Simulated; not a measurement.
# BaFeO3

The computed numbers are results of PBE+U (U_eff = 4 eV on Fe 3d), scalar-relativistic (collinear spin) in a plane-wave PAW code at 420 eV, 6×6×6 k-mesh, Gaussian smearing of 0.05 eV. The datasets are the program's generated set soft_2.

```
CELL_PARAMETERS angstrom
4.00071 0.00000 0.00000
0.00000 4.00071 0.00000
0.00000 0.00000 4.00071
ATOMIC_POSITIONS crystal
Ba 0.00000 0.00000 0.00000
Fe 0.50000 0.50000 0.50000
O 0.50000 0.50000 0.00000
O 0.00000 0.50000 0.50000
O 0.50000 0.00000 0.50000
```

The chain of runs began from a cell as deposited in COD, expanded in volume. Of that entry: the entry's cell lengths or inner coordinates differ somewhat from later room-temperature determinations.

Magnetic state: ferromagnetic, site spin moments Fe 3.55; O 0.06 μB.

Cell and atoms are those of this level's equilibrium.

The cell has space group Pm-3m (read at 0.01 Å). In it the stress is 0.00, 0.00, 0.00, 0.00, 0.00, 0.00 GPa and the largest force component 0.000 eV/Å. Each change below starts from this cell, without further relaxation. Stress is in GPa, positive in compression, in the order xx, yy, zz, yz, xz, xy; energies are counted from the cell above and are free energies with the smearing's entropy, which match forces and stress in a metal.

One atom was moved along a Cartesian axis, and these forces appeared. Which atom, and about how far?
| atom | Fx (eV/Å) | Fy | Fz |
| --- | --- | --- | --- |
| Ba1 | 0.000 | 0.085 | 0.000 |
| Fe2 | 0.000 | -0.031 | 0.000 |
| O3 | 0.000 | 0.244 | 0.000 |
| O4 | 0.000 | 0.244 | 0.000 |
| O5 | 0.000 | -0.540 | 0.000 |

Atom 5 (O) is moved by 0.08 Å along y; the energy changes by 20.9 meV per cell.

What stress follows from an engineering strain of -1 % in xy, atoms carried along?

0.01, 0.01, 0.01, 0.00, 0.00, 0.97 GPa; the energy changes by 1.7 meV per cell.
The change of the stress over the strain gives a clamped-atom stiffness of about 97 GPa for this component.
In a harmonic crystal the energy would rise by V(½Cε² − σ₀ε), with σ₀ the stress of the unstrained cell, = 1.9 meV, close to the run's value; the rest is anharmonic or numerical.

All atoms and the cell are disturbed at random:
```xyz
5
Lattice="3.9980 -0.0474 -0.0705 -0.0474 3.9869 -0.0487 -0.0705 -0.0487 4.0153" Properties=species:S:1:pos:R:3 pbc="T T T"
Ba   -0.1075   -0.0198    0.1151
Fe    1.9085    1.8799    2.0435
O     2.0893    1.9889   -0.0796
O    -0.1035    1.8347    2.0142
O     2.0336    0.1525    1.7509
```
Give the energy change, the stress and the forces.

635.4 meV per cell; stress 5.31, 11.30, 4.30, 2.43, 1.41, 3.19 GPa. 
```tsv
atom	Fx (eV/Å)	Fy	Fz
Ba1	0.815	0.071	-0.732
Fe2	-0.067	1.012	-0.158
O3	-0.868	0.315	-0.326
O4	0.943	1.158	0.219
O5	-0.824	-2.556	0.997
```

Open d and f shells can converge to several self-consistent states; this is the one that the run reached. For elements this heavy, spin–orbit coupling would shift levels and gaps; it isn't included here. Site moments are of spin, integrated over atomic spheres. Only parallel moments were tried, so the real magnetic order may be another.

Cost: 4 timed runs behind this (inputs of 5 atoms) took 2.2 to 8.8 s of wall time each, on 4 threads of AMD EPYC 9R45 (Zen 5). Launch command: `dft run input.yaml --threads 4 --pin off --max-ram 7168MiB --backend cpu --events-out ev --progress --plain --runs-dir out`. The hosts were shared, so the times are rough. The program was a development build.
